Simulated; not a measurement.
Simulated powder pattern, Co Kα, λ = 1.79026 Å (kinematic, ideal powder, no thermal factors, no anomalous dispersion; the 30 strongest lines at most, above 1 %, up to 2θ = 90°):

```json
[
 {"2θ (°)": "51.41", "I/Imax (%)": "100"},
 {"2θ (°)": "75.67", "I/Imax (%)": "15"}
]
```

The pattern belongs to a structure relaxed with plane-wave PAW r²SCAN.

Problem. Which of these materials gives this?
A) GdN, rock salt
B) SiMo3, A15 (Cr3Si type)
C) ZnCu, CsCl type
D) LiH, rock salt

Solution. C, ZnCu, CsCl type

Problem. Give the lattice parameters.

Solution. a = 2.919 Å.

Space group Pm-3m (CsCl type). Symmetry was held in the r²SCAN relaxation; of distortions, only those at the zone centre were tested. The run is not spin-polarised.

Potentials: the later of the program's two PAW sets.
